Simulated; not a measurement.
The cell whose phonons are given is a generated cell of Al: the first start was made by placing the elements on the sites of a structure type, and the end was not matched to a known phase here, so it may be hypothetical. Known forms of Al include space group No. 225.

Phonons of a relaxed structure of Al by density-functional perturbation theory (low response-accuracy setting, no LO–TO term) at Γ and zone-boundary points with q components 0 or ½ of the primitive reciprocal vectors. These are r2SCAN (plane waves to 500 eV, PAW, scalar-relativistic) values and carry that method's errors. Γ-centred k-mesh 20×20×20, Fermi–Dirac smearing 0.05 eV. The values are rounded to 5 cm⁻¹; in metals and narrow-gap cells they move by 10 % and more with mesh and smearing.

```
Al
1.0
   -1.59370     1.59370     1.59370
    1.59370    -1.59370     1.59370
    1.59370     1.59370    -1.59370
Al
1
Direct
  0.00000   0.00000   0.00000
```

Space group Im-3m (No. 229), bcc (W type).

Question: Are there soft modes? Where, and how strong?

Answer: It is dynamically unstable: imaginary modes at N (½, 0, 0) (115i cm⁻¹).

Question: Give the phonon wavenumbers.

Answer: 
| q | wavenumbers (cm⁻¹; i marks imaginary) |
|---|---|
| Γ | 0 (×3) |
| N (½, 0, 0) | 115i, 230, 335 |
| H (½, ½, ½) | 305 (×3) |

Question: The atoms are displaced along the most unstable mode at N (½, 0, 0) (largest move 0.15 Å) and cell and atoms are relaxed. What results?

Answer: The pattern moves Al by 1.00 (largest amplitude of each element, relative to the largest of all) and lowers the symmetry to Cmcm (No. 63) in a cell of 2 atoms. On relaxation it does not go back: it reaches P6₃/mmc (No. 194), hcp (Mg type), 0.07 eV/atom below the parent; volume -1.2 %.

Al is taken in the hexagonal space group P6₃/mmc (No. 194), the hcp (Mg type) structure, Pearson symbol hP2. Cell: a = b = 2.817 Å, c = 4.656 Å, α = β = 90.00°, γ = 120.00°. Al on 2c has 12 Al at 2.817–2.840 Å (anticuboctahedral). (Neighbours: up to the widest gap in distance over summed covalent radii, below 1.35, at either atom.)

No spin polarisation in the result.
